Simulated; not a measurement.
Formation energies at 0 K from PBE in a plane-wave PAW code, against the elements in the same set-up, with no fitted corrections:

```
phase                                        ΔH_f (eV/atom)
-------------------------------------------  --------------
Zr3Ge, Fm-3m (Ge on 4a, Zr on 4b, Zr on 8c)          -0.177
ZrGe2, Cmcm (Ge on 4c, Zr on 4c, Ge on 4c)           -0.609
```

Q: Is Zr5Ge4, P4_12_12 (Pearson symbol tP36) stable against these phases and the elements? Estimate its formation energy too.

A: Its ΔH_f is -0.858 eV/atom. The lowest competing mixture is 0.67 ZrGe2 + 0.33 Zr (fractions of atoms) at -0.406 eV/atom, so it lies 452 meV/atom below it and is stable within this set. Known compounds such as ZrGe and Zr5Ge3 are missing from this set. They compete far more closely, so the margin against all known phases is much smaller, and the verdict could change.

Constructed cells (a structure type filled with these elements, in neither database checked): Zr3Ge, Fm-3m (Ge on 4a, Zr on 4b, Zr on 8c). Standing as an ambient phase not checked: Zr5Ge4, P4_12_12 (Pearson symbol tP36); ZrGe2, Cmcm (Ge on 4c, Zr on 4c, Ge on 4c). All cells were relaxed under the symmetry of their starts (and spin orders); stability against distortions was not tested throughout. Rows with no word on spin ran without spin polarisation. Scalar-relativistic: spin–orbit coupling is off unless named, which matters more the heavier the elements.

Potentials: the later of the program's two PAW sets.

Formation energies count from the lowest solids of the elements computed at the same level, not from gases.
